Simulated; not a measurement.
In r²SCAN+D4 (plane waves, PAW), PbS in the orthorhombic phase (Cmcm; Pb on 4c, S on 4c) relaxes to a = 4.141 Å, b = 11.824 Å, c = 4.261 Å. Its formation energy from the elements is -0.66 eV/atom, with no fitted shifts.

The Kohn–Sham gap is 1.36 eV (indirect). The screened hybrid HSE06 puts the gap at 1.62 eV. Gap from r²SCAN+D4 with spin–orbit coupling: 1.10 eV. Electrons at the band edge weigh 0.092, 1.2, 6.5 mₑ (principal values). The hole mass is 0.16, 0.17, 1.3 mₑ (principal values).

The bulk modulus is 286 kbar. Bader charges are Pb +1.03, S -1.03 e.

The workflow started from a Materials Project entry (that database holds measured and hypothetical structures alike); the Crystallography Open Database copy checked does not list it. It is not the phase usual at ambient conditions (space group No. 225). The cell was relaxed with r²SCAN+D4 under the symmetry of its start; whether a distortion lowers the energy is not shown. The references are the lowest solids computed at this level, not always the standard phases. Spin–orbit coupling is left out wherever it is not named.

Potentials: the later of the program's two PAW sets.
